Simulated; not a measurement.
## V2H: a scan of SCF settings

We look at V2H: the coordinates of a database entry, unrelaxed (space group C2/m), with 3 atoms per cell. Forces or pressure are large there, so the entry is far from the computed equilibrium and may be faulty or of a sample under other conditions. Source: COD entry 2300580; the sample's temperature and pressure aren't taken into account, and it need not be the stable phase.

```
V H
1.0
     2.23000   -1.50000    0.00000
     2.23000    1.50000    0.00000
    -0.42747    0.00000    4.43947
V H
2 1
Direct
  0.75000 0.75000 0.75000
  0.25000 0.25000 0.25000
  0.50000 0.50000 0.00000
```

Numbers behind element symbols give the atom's place in this list.

Method: development build ahead of 0.2.0, DFT, PBE, PAW, plane waves, scalar-relativistic.

- Plane-wave cutoff: 420 eV
- k-point mesh: 9×9×5 (Γ-centred)
- Occupations: Gaussian smearing, 0.05 eV
- Valence electrons: 27
- Spin: collinear, starting moments V1 2.00, V2 2.00 μB

The total moment includes the space between the atomic spheres.

The starting density is a sum of atomic densities. β is the mixing step of the charge; the magnetisation has a step of its own, which the program sets unless it is named.

Only one magnetic start was run, with no search, so the state need not be the lowest.

The run was started with:
```sh
dft run input.yaml --threads 2 --pin off --max-ram 5120MiB --backend cpu --events-out ev --progress --plain --runs-dir out
```

Machine: 2 threads of Arm Neoverse V2 (shared host).

One run per row. The search for lower states is off throughout, and rows that name a mixer don't switch to direct minimisation unless they say so. “A, then B” is a new run with the settings A changed by B. Counts include iterations that the program adds to test a close or to solve more bands, and some failed runs stop two short of their limit.

```csv
settings,iteration limit,outcome,wall time (s),result against the default run
default SCF settings,default,converged in 19 iterations,8.2,reference
"cold smearing, width 0.05 eV",80,converged in 20 iterations,7.3,"free energy shifted by +0.7 meV/atom, zero-width estimate unchanged, forces change by up to 0.006 eV/Å"
"MSR1 mixing, preconditioner none",80,converged in 18 iterations,6.2,the same free energy
"Fermi–Dirac width 0.001 eV, no switch to direct minimisation",80,converged in 21 iterations,7.5,"free energy shifted by +0.7 meV/atom, zero-width estimate shifted by +0.1 meV/atom, forces change by up to 0.009 eV/Å, pressure -1.4 GPa against -1.5"
"Fermi–Dirac width 0.003 eV, no switch to direct minimisation",80,converged in 34 iterations,12,"free energy shifted by +0.7 meV/atom, zero-width estimate shifted by +0.1 meV/atom, forces change by up to 0.010 eV/Å"
"Fermi–Dirac smearing, width 0.15 eV",80,converged in 18 iterations,7.1,"free energy shifted by -27.0 meV/atom, zero-width estimate shifted by -1.5 meV/atom, forces change by up to 0.019 eV/Å, pressure -1.0 GPa against -1.5"
direct minimisation,150,converged in 14 iterations,17,the same free energy
"Broyden, β 0.5, preconditioner Resta",80,converged in 20 iterations,7,"the same free energy, Resta's filter was dropped, as the levels read as a metal's, so the mixing went unfiltered"
tetrahedron occupations,80,converged in 19 iterations,7.5,"free energy shifted by -1.4 meV/atom, zero-width estimate shifted by -2.1 meV/atom, forces change by up to 0.025 eV/Å, pressure -1.6 GPa against -1.5"
1 band beyond the filled ones,80,input refused,0.04,inconsistent input (scf.n_extra_bands): n_bands = 15 cannot host the net starting moment ∣Σ_I m_I∣ = 4.0000 μB: [...]
"1 band beyond the filled ones, then 12 bands beyond the filled ones",80,converged in 19 iterations,7.2,the same free energy
"one k-point (Gamma), no switch to direct minimisation",80,converged in 13 iterations,0.36,"free energy shifted by -584 meV/atom, forces change by up to 0.753 eV/Å, pressure 45.1 GPa against -1.5, moments V1 0.90, V2 0.90 μB against V1 0.00, V2 0.00"
```

With the default settings (MSR1 mixing, preconditioner none) the run converges, non-magnetic, no gap on the k-mesh. At the default threshold and band count the same state takes 14 iterations at best (“direct minimisation”) and 20 at worst (“Broyden, β 0.5, preconditioner Resta”). 1 of 12 runs gave no result.
